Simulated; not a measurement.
## K₂BRu₂ and its competing phases

All numbers below come from an electronic-structure code, DFT PBE, scalar-relativistic, plane waves, PAW. Settings: cutoff 420 eV, Γ-centred meshes spaced at most about 0.3 Å⁻¹, and about 0.25 Å⁻¹ or finer for metals (2π included), Gaussian smearing. No spin polarisation.

The zero of energy is the elements' standard structures at the same level; no fitted shifts are applied.

Temperature and zero-point effects are left out.

The competitors are the elements and 5 reference phases of this chemical system (from databases or known types, among them B2Ru, B3Ru2, B3Ru7, B8Ru11), relaxed at the same level; other known phases may be missing.

The candidate was reached from: random cell.

```
CELL_PARAMETERS angstrom
2.05133 1.18433 10.11747
-2.05133 1.18433 10.11747
0.00000 -2.36867 10.11747
ATOMIC_POSITIONS crystal
K 0.90532 0.90532 0.90532
K 0.09468 0.09468 0.09468
B 0.00000 0.00000 0.00000
Ru 0.33332 0.33332 0.33332
Ru 0.66668 0.66668 0.66668
```

Q: Where does it stand against these competitors?

A: Not stable. Its formation energy is 0.393 eV/atom. The lowest competing mixture at this composition is this:

| phase | space group | source | share of atoms | ΔE_f (eV/atom) |
| --- | --- | --- | --- | --- |
| K | - | element | 0.4000 | -0.0013 |
| Ru | - | element | 0.2667 | 0.000 |
| B3Ru2 | P6_3/mmc (No. 194) | COD | 0.3333 | -0.330 |

The lowest database cell of K (-0.0013) lies slightly below the reference, hence the non-zero entry.

The mixture lies at -0.111 eV/atom, and the candidate lies 0.50 eV/atom above it. The candidate matches no cell in the subsets of the Crystallography Open Database and the Materials Project at hand. A phase this far over the hull is unlikely to be made.
